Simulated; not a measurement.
V2CdO6:
```
CELL_PARAMETERS angstrom
      5.03833     1.78600     0.00000
     -5.03833     1.78600     0.00000
     -1.42571     0.00000     6.96052
ATOMIC_POSITIONS crystal
  V  0.24172 0.75828 0.17682
  V  0.75828 0.24172 0.82318
  Cd 0.00000 0.00000 0.50000
  O  0.09710 0.90290 0.24640
  O  0.90290 0.09710 0.75360
  O  0.24120 0.75880 0.89546
  O  0.75880 0.24120 0.10454
  O  0.36841 0.63159 0.37180
  O  0.63159 0.36841 0.62820
```

x, y and z are the axes in which the lattice vectors are written.

Question: Give the high-frequency dielectric tensor and the Born effective charge tensors of the independent atoms from DFPT, PBEsol in a plane-wave PAW code.

Answer: 
ε∞:
```
4.20  0.00  0.13
0.00  5.18  0.00
0.13  0.00  4.55
```
Z* of atom 1 (V), rows: field, columns: displacement, in e:
```
 3.45   0.00   0.64
 0.00   6.02   0.00
-0.06   0.00   3.89
```
Z* of atom 3 (Cd), rows: field, columns: displacement, in e:
```
 3.20   0.00  -0.57
 0.00   2.48   0.00
 0.45   0.00   2.99
```
Z* of atom 4 (O), rows: field, columns: displacement, in e:
```
-2.76   0.00   0.95
 0.00  -0.79   0.00
 0.96   0.00  -0.99
```
Z* of atom 6 (O), rows: field, columns: displacement, in e:
```
-0.39   0.00   0.13
 0.00  -4.94   0.00
 0.44   0.00  -2.03
```
Z* of atom 8 (O), rows: field, columns: displacement, in e:
```
-1.91   0.00  -1.43
 0.00  -1.54   0.00
-1.57   0.00  -2.36
```

Static charges for comparison (Bader): V1 +2.19, Cd3 +1.38, O4 -0.85, O6 -1.08, O8 -0.95 e. Born charges measure polarisation by displacement and can exceed these by far.

Space group C2/m. The workflow started from a Materials Project entry (that database holds measured and hypothetical structures alike); the Crystallography Open Database files this formula in space group No. 12, but the cells were not matched. Whether it is the stable phase at ambient conditions was not checked. The cell was relaxed with PBEsol under the symmetry of its start; its stability against distortions is not shown here. The run is not spin-polarised. No Hubbard U is applied. Spin–orbit coupling is left out wherever it is not named.

Potentials: the later of the program's two PAW sets.
